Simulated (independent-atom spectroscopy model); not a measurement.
Calculated thin-foil intensities (RBEB ionisation, xraylib yields and rates) for an ideal detector. Only a fixed set of main lines is modelled (Kα, Kβ; from Sc Lℓ, Lη, Lα, Lβ1-4,6,15, Lγ1-3; from Gd Mα and Mβ, which are rough), and Siegbahn partners within 80 eV are merged at their weighted mean. Lines under 0.5 % are left out. Conditions: 200 keV beam, spectrum up to 20 keV.

Question: Which composition gives this spectrum?

```tsv
energy (keV)	relative intensity
1.037	3.1
1.068	1.2
1.188	63.4
1.219	26.8
1.291	3.5
4.993	4.1
5.589	1.1
5.633	100.0
6.196	6.6
6.206	44.3
6.317	9.7
6.370	0.94
6.587	16.7
7.183	7.6
7.482	3.9
9.876	53.2
10.980	7.6
```

In this model the signal per atom, relative to the largest, is 1.00 for the peak at 1.188, 0.947 for the peak at 5.633.

A. SmGe₂
B. Sm₅Ge₃
C. Sm₃Ge₅
D. Sm₄Ge₇

Answer: B. Assignments: 1.037 Ge Lℓ, 1.068 Ge Lη, 1.188 Ge Lα1,2, 1.219 Ge Lβ1, 1.291 Ge Lβ3,4, 4.993 Sm Lℓ, 5.589 Sm Lη, 5.633 Sm Lα1,2, 6.196 Sm Lβ4, 6.206 Sm Lβ1, 6.317 Sm Lβ3, 6.370 Sm Lβ6, 6.587 Sm Lβ2,15, 7.183 Sm Lγ1, 7.482 Sm Lγ2,3, 9.876 Ge Kα1,2, 10.980 Ge Kβ1,3. Intensity over signal per atom gives Ge 63.4/1.00 ≈ 63, Sm 100.0/0.947 ≈ 110, in the ratio 3 : 5.
